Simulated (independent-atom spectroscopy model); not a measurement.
**Simulated characterisation of YPt₂**

Density 14.555 g/cm³ (from a cell in the Crystallography Open Database); formula mass 479 g/mol; mass fractions Y 18.6 %, Pt 81.4 %.

**Electron mean free paths.** Computed with TPP-2M (inelastic) and free-atom Dirac partial waves (elastic, transport); the effective attenuation length for overlayers is L = λ(1 − 0.738 ω) with albedo ω = λ/(λ + λ_tr). The TPP-2M gap parameter is set to 0, which shortens the paths if the solid is an insulator. Both formulas are extrapolated above 2 keV.

TPP-2M valence count per formula unit: 23; free-electron plasmon energy 24.1 eV.

| energy (eV) | inelastic λ (nm) | elastic (nm) | transport (nm) | albedo | attenuation length (nm) |
| --- | --- | --- | --- | --- | --- |
| 162 | 0.510 | 0.233 | 1.27 | 0.287 | 0.402 |
| 300 | 0.684 | 0.342 | 1.60 | 0.300 | 0.533 |
| 500 | 0.936 | 0.471 | 1.87 | 0.333 | 0.706 |
| 1000 | 1.52 | 0.676 | 3.00 | 0.336 | 1.14 |
| 1200 | 1.74 | 0.740 | 3.58 | 0.326 | 1.32 |
| 1400 | 1.95 | 0.799 | 4.16 | 0.319 | 1.49 |
| 4280 | 4.69 | 1.45 | 15.8 | 0.228 | 3.90 |
| 8000 | 7.84 | 2.08 | 37.6 | 0.173 | 6.84 |

**X-ray optical constants.** Computed refractive index n = 1 − δ + iβ (Henke tables, independent atoms, no near-edge structure). The attenuation length counts photoabsorption alone, and no critical angle is given where β exceeds 0.3 δ.

| hν (eV) | δ | β | attenuation length (μm) | critical angle (°) |
| --- | --- | --- | --- | --- |
| 63.3 | 1.143e-01 | 9.905e-02 | 0.0157 | – |
| 229 | 6.215e-03 | 1.096e-02 | 0.0393 | – |
| 358 | 5.428e-03 | 7.224e-03 | 0.0382 | – |
| 929.7 | 1.891e-03 | 8.369e-04 | 0.127 | – |
| 1253.6 | 1.091e-03 | 3.396e-04 | 0.232 | – |
| 1740 | 5.384e-04 | 1.214e-04 | 0.467 | 1.88 |
| 2293.2 | 2.893e-04 | 2.062e-04 | 0.209 | – |
| 17479.3 | 7.813e-06 | 8.338e-07 | 6.77 | 0.226 |
| 23100 | 4.586e-06 | 3.047e-07 | 14.0 | 0.174 |

The total electron density is 3.57 per Å³.

**Photoelectron survey.** Simulated survey. Each area is atoms × Dirac-Hartree-Slater cross section × dipole angular factor (unpolarised light) × TPP-2M mean free path, with flat transmission and tabulated elemental binding energies, so there are no chemical shifts. The TPP-2M gap parameter is set to 0, which shortens the paths if the solid is an insulator. At this photon energy non-dipole terms are ignored and TPP-2M is extrapolated. Listed are full shells bound by more than 14 eV, with kinetic energy above 150 eV and area above 1 % of the strongest (a doublet is listed only if both partners pass the cuts on binding and kinetic energy, and then whole if its stronger partner passes 1 %); Auger lines and the 2s levels of N, O and F are left out, and shallow levels are bands in real solids.

Conditions: photon energy 2984.3 eV, 45° between source and analyser.

| binding energy (eV) | assignment | relative intensity |
| --- | --- | --- |
| 51.7 | Pt 5p3/2 | 4.1 |
| 65.3 | Pt 5p1/2 | 2.1 |
| 71.2 | Pt 4f7/2 | 12.1 |
| 74.5 | Pt 4f5/2 | 9.6 |
| 101.7 | Pt 5s | 1.9 |
| 155.8 | Y 3d5/2 | 2.4 |
| 157.7 | Y 3d3/2 | 1.7 |
| 298.8 | Y 3p3/2 | 6.2 |
| 310.6 | Y 3p1/2 | 3.3 |
| 314.6 | Pt 4d5/2 | 34.0 |
| 331.6 | Pt 4d3/2 | 24.2 |
| 392.0 | Y 3s | 3.2 |
| 519.4 | Pt 4p3/2 | 21.6 |
| 609.1 | Pt 4p1/2 | 9.8 |
| 725.4 | Pt 4s | 7.3 |
| 2080.0 | Y 2p3/2 | 22.7 |
| 2122.0 | Pt 3d5/2 | 100.0 |
| 2156.0 | Y 2p1/2 | 11.4 |
| 2202.0 | Pt 3d3/2 | 67.5 |
| 2373.0 | Y 2s | 5.6 |

**Core-loss edges.** Simulated for a thin specimen: atoms × partial cross section (first Born approximation, Dirac-Hartree-Slater continuum), single scattering, no white lines or giant resonances. Listed are K, p, d and f edges from 35 to 3200 eV; where a pair is split by more than 0.35 of the window only the lower edge is given, and overlap of windows is ignored.

Conditions: 300 keV beam, collection semi-angle 50 mrad, window 200 eV.

```csv
edge (eV),assignment,relative intensity,cross section (b)
52,"Pt O2,3",100.0,103000
71,"Pt N6,7",85.8,88600
156,"Y M4,5",39.3,81000
299,"Y M2,3",4.9,10100
315,"Pt N4,5",7.0,7260
519,Pt N3,1.8,1830
2080,Y L3,0.20,410
2122,Pt M5,0.61,626
2645,Pt M3,0.15,151
```
